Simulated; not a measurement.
CdTe:
```
CELL_PARAMETERS angstrom
      0.00000     3.30913     3.30913
      3.30913     0.00000     3.30913
      3.30913     3.30913     0.00000
ATOMIC_POSITIONS crystal
  Te 0.75000 0.75000 0.75000
  Cd 0.00000 0.00000 0.00000
```

Relaxed with PBE.

Question: Give charges and volumes of the independent atoms from Bader basins, DFT-PBE with PAW potentials.

Answer: 

```
atom  Bader charge (e)  Bader volume (Å³)
----  ----------------  -----------------
Te1              -0.53               45.8
Cd2              +0.53               26.5
```

Space group F-43m (zinc blende). The cell was relaxed with PBE under the symmetry of its start; of distortions, only those at the zone centre were tested. Scalar-relativistic: spin–orbit coupling is off unless named, which matters more the heavier the elements.

Potentials: the later of the program's two PAW sets.
